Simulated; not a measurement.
BeAg:
```xyz
2
Lattice="2.9094 0.0000 0.0000 0.0000 2.9094 0.0000 0.0000 0.0000 2.9094" Properties=species:S:1:pos:R:3 pbc="T T T"
Be     0.0000     0.0000     0.0000
Ag     1.4547     1.4547     1.4547
```

Relaxed with PBEsol. Special points in fractions of this cell's reciprocal vectors: Γ (0.000, 0.000, 0.000); X (0.000, 0.500, 0.000); M (0.500, 0.500, 0.000); R (0.500, 0.500, 0.500).

### Question
List the band energies nearest the Fermi level at these points for PBEsol with spin–orbit coupling in a plane-wave PAW code.

### Answer
In eV from the Fermi level; about four levels below and three above (degenerate sets whole), none deeper than 8.9 eV; points with the same levels are listed once.

```csv
k,below,above
Γ,-4.75 -4.75 -4.75 -4.75 -4.41 -4.41,4.33 4.33 4.56 4.56 4.56 4.56
X,-4.52 -4.52 -2.37 -2.37,8.57 8.57 8.61 8.61
M,-2.50 -2.50 -2.28 -2.28,2.93 2.93 3.58 3.58
R,-3.84 -3.84 -3.84 -3.84,3.69 3.69 3.84 3.84
```

Space group Pm-3m (CsCl type). The start of the workflow was typed in or built on a structure type; neither database checked (COD, Materials Project) lists it. Whether it is the stable phase at ambient conditions was not checked. The PBEsol relaxation kept the symmetry of its start; of distortions, only those at the zone centre were tested. No spin polarisation was allowed.

Potentials: the earlier of the program's two PAW sets. The files were generated under PBE; for other functionals the program regenerates the frozen cores, and for LDA and PBEsol the local potential too.
